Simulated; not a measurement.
In the unnamed program at the PBE level (PAW), GaFe₃ in the Cu3Au type structure (Pm-3m) relaxes to a = 3.656 Å. Fe has 12 nearest neighbours from 2.58 Å (cuboctahedral); Ga has 12 nearest neighbours from 2.58 Å (cuboctahedral). Against the elements it lies at -0.13 eV/atom, with no fitted shifts.

Electronic character: metallic (no gap). The magnetic state found is ferromagnetic. The net moment is 1.75 μB per atom.

An equation-of-state fit gives a bulk modulus of 170 GPa.

The workflow started from an entry of the Crystallography Open Database (COD). Whether it is the stable phase at ambient conditions was not checked. Symmetry was held in the PBE relaxation; whether a distortion lowers the energy is not shown. Spin order of the final state: ferromagnetic, chosen from 4 collinear starts compared on coarse meshes (ties went to the first, and starts can fall back to one state), not a proven ground state. The references are the lowest solids computed at this level, not always the standard phases. Scalar-relativistic: spin–orbit coupling is off unless named, which matters more the heavier the elements.

Potentials: the later of the program's two PAW sets.
